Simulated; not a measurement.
# C3S2, settings compared

Input:

```yaml
crystal:
  lattice:
    - [2.570116, 2.500424, 0.0]
    - [2.570116, -2.500424, 0.0]
    - [-1.305615, 0.0, -5.142659]
  atoms:
    - { symbol: S, position: [0.8087, 0.8087, 0.2011] }
    - { symbol: S, position: [0.1913, 0.1913, 0.7989] }
    - { symbol: C, position: [0.2989, 0.2989, 0.2615] }
    - { symbol: C, position: [0.7011, 0.7011, 0.7385] }
    - { symbol: C, position: [0.5, 0.5, 0.5] }
  symmetry: { tolerance: 0.0003 }
kpoints:
  mp_grid: { grid: [5, 5, 4], shift: [0, 0, 0] }
magnetization:
  spin_polarized: false
scf:
  occupations: { method: methfessel_paxton, width: 0.0269 }
hamiltonian:
  pseudopotentials: { kind: paw }
  xc: pbe
basis:
  ecutwfc: 420
output:
  forces: true
  stress: true
  eigenvalues: true
  write_density: true
  write_potential: true
  elf: true
  volumetric_format: npy
```

The command:

```bash
dft run input.yaml --threads 1 --pin off --max-ram 2560MiB --backend cpu --events-out ev --progress --plain --runs-dir out
```

Origin of the cell: a known structure type with other elements, at an estimated volume, so it need not be a known compound.

Output of this run (shortened):

```
Pseudopotentials: kind: paw
Pseudopotential: S, paw, valence charge 6, recommended cutoff 420 eV (normal), S.paw
Pseudopotential: C, paw, valence charge 4, recommended cutoff 420 eV (normal), C.paw
Functional definition: PBE
  exchange = pbe_x(kappa = kappa, mu = beta*pi^2/3)
  correlation = pbe_c(beta = beta)
Crystal: 5 atoms, lattice volume = 66.097 Å³
Basis set: ecut = 420 eV, 1285 PW (Γ), exchange–correlation on 48×48×72 points (8 copies of the dense FFT grid, shifted against one another)
Bands: 17, of which v1, the nominal top of the filled ones, is band 12 counted from 1 (11 counted from 0)
Symmetry: 4 space group operations
Space group: C2/m (ITA 12), of the structure as read, at distance tolerance 1.2e-3 Å
k-points: 33 of 100
[… 4 lines left out …]
Initial density: superposition of atomic densities (neutral atoms: chi_scale 0, normalization atom), corrected by the library's trained network
Functional: x = pbe(κ = 0.804, μ = 0.219515), c = pbe(β = 0.066725)
SCF iter   1: F=—  HF=-2546.039436 eV  Δρ=6.08e-3  dr2=2.26e-2
SCF iter   2: F=—  HF=-2546.038171 eV  S|Δr|=    0.00e0  Δρ=3.12e-3  dr2=5.60e-3  defer=7
SCF iter   3: F=—  HF=-2546.038113 eV  S|Δr|=    0.00e0  Δρ=5.18e-4  dr2=1.73e-4  defer=19
SCF iter   4: F=—  HF=-2546.038148 eV  S|Δr|=    0.00e0  Δρ=1.11e-4  dr2=7.23e-6  defer=19
SCF iter   5: F=—  HF=-2546.038064 eV  S|Δr|=    0.00e0  Δρ=2.64e-5  dr2=6.10e-7  defer=19
SCF iter   6: F=-2546.038064 eV  HF=-2546.038064 eV  S|Δr|=    0.00e0  Δρ=6.06e-6  dr2=5.72e-8
SCF 1 converged in 6 iterations: F = -2546.038064 eV  dr2 = 5.72e-8
SCF converged after 6 iterations
Stability not checked: this state was not tested for a lower state beside it, because cold or Methfessel-Paxton smearing, or corrected tetrahedra, fill the levels in a way that the test cannot read (fill_not_monotonic; […]
Free energy (F): -2546.038064 eV
Harris-Foulkes:  -2546.038064 eV  (|F-HF|=1.40e-8)
Internal energy: -2546.038037 eV  (E = F + TS)
E sigma→0 (E₀):  -2546.038057 eV
Entropy (-TS):   -0.000027 eV (-0.005 meV/atom)
Fermi energy:    6.592778 eV
--- Per-component energies (eV) ---
  E_band       = -4.583455
  E_kinetic    = 447.834516
  E_local      = -449.948982  (includes V_loc(G=0)·N_el)
  E_nonlocal   = 140.331160
  E_hartree    = 110.374837
  E_xc         = -326.533978
  E_vxc        = -337.866256  (∫ρ·V_xc dr)
  E_paw        = -1494.624601  (= ΣΔE_a)
  E_vpaw       = -25.682929  (= ΣTr[D̂ρ^β])
  E_aug_tail   = 0.000017  (compensation charges beyond the density's cutoff)
  E_ewald      = -973.471005
  E_smearing   = -0.000027  (= −TS)
  Σ components = -2546.038064   (vs F -2546.038064, Δ=0.00e0)
--- Forces (eV/Å), atoms counted from 1 ---
  atom   1  S      0.422943    -0.000000    -0.212168
  atom   2  S     -0.422943     0.000000     0.212168
  atom   3  C      0.511999    -0.000000    -1.509901
  atom   4  C     -0.511999     0.000000     1.509901
  atom   5  C     -0.000000     0.000000     0.000000
  max |Σ_I F_I| component: 0.0 eV/Å
--- Stress (GPa, compression-positive) ---
      -13.570524      -0.000000      16.064464
       -0.000000      -6.546668      -0.000000
       16.064467      -0.000000     -25.479381
  P = ⅓ Tr σ = -15.1989 GPa (-151.989 kbar)
```

The same input was run again with these changes:

1. `scf.mixing.algorithm` default → msr1; `scf.mixing.beta` default → 0.7; `accuracy` default → medium; `scf.occupations.width` 0.0269 → default; `scf.occupations.method` methfessel_paxton → tetrahedron_uncorrected
2. `scf.n_extra_bands` default → 1; `kpoints.mp_grid.shift` [0, 0, 0] → [0.5, 0.5, 0.5]
3. `accuracy` default → high
4. `hamiltonian.xc` pbe → b3-lyp; `scf.max_iter` default → 75

```tsv
run	end	SCF iterations	P (GPa)	max force component (eV/Å)	moment (μB)	ΔE(σ→0) (meV/atom)
base	converged	6	-15.20	1.510	–	0
1	converged	7	-14.59	1.656	–	35.19
2	converged	7	-15.51	1.495	–	5.18
3	converged	9	-15.20	1.510	–	0.00
4	input refused	0	–	–	–	–
```

Energies are compared only where functional, datasets, charge and starting cell are the same.

Caveats of the base run: the k mesh is coarse if the cell is a metal.

Time of the base run: 2.8 s on 1 thread of Intel(R) Xeon(R) Platinum 8259CL CPU @ 2.50GHz (Skylake/Cascade Lake) (shared host), peak memory 0.34 GiB, from the program's own first density.
